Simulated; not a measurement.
BAsO4 in space group I-4 (No. 82; As on 2a, B on 2c, O on 8g), DFT-PBE with PAW potentials, all energies at zero smearing, with the estimated change up to a 700 eV cutoff added, with one set of potentials and settings (totals compare only within such a set). Cell of 6 atoms (1 As, 1 B, 4 O): -7281.954 eV.

| element | reference phase | E (eV/atom) |
|---|---|---|
| As | R-3m, 2 atoms in the cell | -4856.1377 |
| B | R-3m, 12 atoms in the cell | -155.9161 |
| O | C2/m, 4 atoms in the cell, spin-polarised | -565.0000 |

Formation energy per atom, worked out: (-7281.954 − 1×(-4856.1377) − 1×(-155.9161) − 4×(-565.0000))/6 = -1.650 eV/atom (-159 kJ per mol of atoms), at 0 K, without zero-point energy or fitted corrections.

The workflow started from an entry of the Crystallography Open Database (COD), which files this formula under 2 space groups. Its standing as an ambient phase is unchecked. Symmetry was held in the PBE relaxation; whether a distortion lowers the energy is not shown. The references are the lowest solids computed at this level, not always the standard phases (solids in place of the gases).

Potentials: the later of the program's two PAW sets.
